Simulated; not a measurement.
**Calculated gradients around a point defect for C with boron replacing C**

Defect: boron replacing C, cell charge -1, 36 atoms; a supercell of C (space group P6_3mc) built from a structure deposited in the COD, with the ions relaxed around the defect (PBE).

```cif
data_BC35
_symmetry_space_group_name_H-M 'P3m1'
_symmetry_Int_Tables_number 156
_cell_length_a 7.4100
_cell_length_b 7.4100
_cell_length_c 6.7900
_cell_angle_alpha 90.000
_cell_angle_beta 90.000
_cell_angle_gamma 120.000
loop_
_atom_site_label
_atom_site_type_symbol
_atom_site_symmetry_multiplicity
_atom_site_Wyckoff_symbol
_atom_site_fract_x
_atom_site_fract_y
_atom_site_fract_z
C1 C 3 d 0.8850 0.7700 0.0019
C3 C 3 d 0.8889 0.4444 0.0019
C4 C 3 d 0.2223 0.7777 0.0019
C10 C 3 d 0.8889 0.7778 0.5031
C12 C 3 d 0.8889 0.4444 0.5031
C13 C 3 d 0.2222 0.7778 0.5031
B B 1 a 0.0000 0.0000 0.0020
C20 C 6 e 0.9989 0.3344 0.0019
C24 C 1 b 0.3333 0.6667 0.0019
C26 C 1 c 0.6667 0.3333 0.0019
C28 C 3 d 0.1111 0.8889 0.5031
C30 C 3 d 0.1111 0.5556 0.5031
C32 C 3 d 0.4444 0.2222 0.5031
```

One atom of each set is listed.

Level of theory: DFT, r2SCAN, plane waves and PAW, scalar-relativistic, 500 eV cutoff, Γ-centred 3×3×3 k-points, Fermi–Dirac smearing 0.01 eV, cell charge -1.

Conventions: |V_zz| ≥ |V_yy| ≥ |V_xx|, η = (V_xx − V_yy)/V_zz, C_Q = eQV_zz/h.

Moments used: Q(11B) = 40.59 mb. A dash for C_Q marks nuclei without such a moment.

(1) What gradients do the nuclei at and around the defect feel?

## Answers

(1) The run is not spin-polarised.

```csv
site,atoms alike,distance (Å),V_zz (10²¹ V/m²),η,C_Q (MHz)
B,1,0.00,3.29,0.00,3.22
C1,3,1.48,3.77,0.98,–
C20,6,2.48,2.85,0.30,–
C4,3,2.85,1.91,0.04,–
C10,3,3.68,2.31,0.01,–
C28,3,3.68,1.95,0.01,–
C30,3,5.07,1.92,0.00,–
```

The nearest sites are listed, then the nearest (where missing) and the farthest of each element: 7 of 13 sites, with |V_zz| up to 2.71 on the others.

In the pure host the sites of C aren't cubic and carry a gradient already, which isn't given here, so their values aren't the defect's effect alone.

The impurity has 3 C at 1.48 Å.

The defect repeats with the cell of 36 atoms, so it feels its images. C10, C28 and C30 lie about as near to a second image as to the first, so V_zz and η there (zeros too) aren't those beside a lone defect. The relaxation keeps the site symmetry 3m of the start, so the impurity can move only along its axis; a start off the site could end lower. A uniform background compensates the cell's charge. Where η is near 1 the sign of V_zz means little.

Time and hardware: the run behind this (36 atoms in its input) took 1.8 min on one thread of Arm Neoverse V1, with a peak memory of 1.2 GiB. Launch command: `dft run input.yaml --threads 1 --pin off --max-ram 3072MiB --backend cpu --events-out ev --progress --plain --runs-dir out`. The machine was shared, so the time is rough. The program was a development build.
